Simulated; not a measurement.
Values for one crystal, relaxed and computed with an electronic-structure code at the PBEsol level (PAW); other levels are named.

| Property | Value |
|---|---|
| Volume per atom | 18.99 Å³ |
| Electronic character | metallic (no gap) |
| Formation energy from the elements (no fitted shifts) | -0.77 eV/atom |
| Young's modulus | 172 GPa |
| Zone-centre stability | no imaginary mode at Γ |
| Mechanical stability | stable (all eigenvalues of C positive) |
| Hill bulk and shear moduli | 88.4 and 73.4 GPa |

Problem. Pick the material that matches.
A) SiRh, P2_1/c (Si on 4e, Rh on 4e)
B) Y3Si5, P-62m (Y on 3f, Si on 2d, Si on 3g)
C) SiMo2C, P6_3/mmc (Si on 2d, Mo on 4f, C on 2a)
D) TiSi, Pnma (Ti on 4c, Si on 4c)

Solution. B, Y3Si5, P-62m (Y on 3f, Si on 2d, Si on 3g)

The start of the workflow was typed in or built on a structure type; neither database checked (COD, Materials Project) lists it. Whether it is the stable phase at ambient conditions was not checked. The PBEsol relaxation kept the symmetry of its start. The run is not spin-polarised. As this level gives no gap, shear constants depend on the k-mesh and smearing (Fermi–Dirac, 0.1 eV here). The references are the lowest solids computed at this level, not always the standard phases. Scalar-relativistic: spin–orbit coupling is off unless named, which matters more the heavier the elements.

Potentials: the earlier of the program's two PAW sets. The files were generated under PBE; for other functionals the program regenerates the frozen cores, and for LDA and PBEsol the local potential too.
